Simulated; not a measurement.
An input:

Input:
```yaml
crystal:
  lattice:
    - [-2.8118935677, 2.8118935677, 5.672562911]
    - [2.8118935677, -2.8118935677, 5.672562911]
    - [2.8118935677, 2.8118935677, -5.672562911]
  atoms:
    - { symbol: La, position: [0.7542922703, 0.7542922703, 0.0] }
    - { symbol: La, position: [0.2457077297, 0.2457077297, 0.0] }
    - { symbol: La, position: [0.5, 0.0, 0.5] }
    - { symbol: La, position: [0.0, 0.5, 0.5] }
    - { symbol: H, position: [0.1319200214, 0.1319200214, 0.5177053916] }
    - { symbol: H, position: [0.8680799786, 0.8680799786, 0.4822946084] }
    - { symbol: H, position: [0.1319200214, 0.6142146298, 0.0] }
    - { symbol: H, position: [0.8680799786, 0.3857853702, 0.0] }
    - { symbol: H, position: [0.6142146298, 0.6142146298, 0.4822946084] }
    - { symbol: H, position: [0.3857853702, 0.3857853702, 0.5177053916] }
    - { symbol: H, position: [0.6142146298, 0.1319200214, 0.0] }
    - { symbol: H, position: [0.3857853702, 0.8680799786, 0.0] }
    - { symbol: H, position: [0.0, 0.0, 0.0] }
kpoints:
  mp_grid: { grid: [10, 10, 10] }
hamiltonian:
  xc: r2scan
  pseudopotentials: { kind: paw }
scf:
  occupations: { method: gaussian, width: 0.05 }
relax:
  f_tol: 0.01
  max_steps: 60
  cell: { stress_tol: 0.015 }
output: { eigenvalues: true }
```

**Question.** How many symmetry operations and irreducible k-points will the run report?

**Answer.** 16 operations, 102 of 1000 k-points.

**Question.** With a cutoff of 500 eV, how many plane waves at Γ?

**Answer.** 4565.

It took about 5 core-minutes (a rough figure) on shared server cores.

Space group I4/mmm. The workflow started from a Materials Project entry (that database holds measured and hypothetical structures alike); the Crystallography Open Database copy checked does not list it. Its standing as an ambient phase is unchecked. Symmetry was held in the r²SCAN relaxation; whether a distortion lowers the energy is not shown. Scalar-relativistic: spin–orbit coupling is off unless named, which matters more the heavier the elements.

Potentials: the later of the program's two PAW sets.

The program is a plane-wave DFT code.
